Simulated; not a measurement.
Input and command of a plane-wave DFT calculation:

```yaml
crystal:
  lattice:
    - [4.0888945826, 0.0, 0.0]
    - [0.0, 4.0888945826, 0.0]
    - [0.0, 0.0, 7.1894139847]
  atoms:
    - { symbol: Sr, position: [0.5, 0.0, 0.0] }
    - { symbol: Sr, position: [0.0, 0.5, 0.5] }
    - { symbol: P, position: [0.0, 0.0, 0.25] }
    - { symbol: P, position: [0.0, 0.0, 0.75] }
basis:
  ecutwfc: 420
kpoints:
  mp_grid: { grid: [4, 4, 4] }
hamiltonian:
  xc: pbe
scf:
  occupations: { method: gaussian, width: 0.1 }
  lower_state_search: "off"
output:
  forces: true
  stress: true
  eigenvalues: true
relax:
  adjacent_minimum: "off"
  f_tol: 0.04
  max_steps: 70
  cell: { stress_tol: 0.4 }
```

```bash
dft run input.yaml --threads 1 --pin off --max-ram 2560MiB --backend cpu --events-out ev --progress --plain --runs-dir out
```

Processor: Intel(R) Xeon(R) Platinum 8488C (Sapphire Rapids), 1 thread, on a host shared with other jobs.

**Question.** Estimate time, memory and problem size.

**Answer.** About 60 s on 1 thread of Intel(R) Xeon(R) Platinum 8488C (Sapphire Rapids), on a shared host, peak memory 0.42 GiB. It solves 19 bands at 18 k points (the mesh reduced by the symmetry that the task leaves, which can be less than the crystal's) with about 2899 plane waves (on the last cell), in 109 SCF iterations over 19 ionic steps.
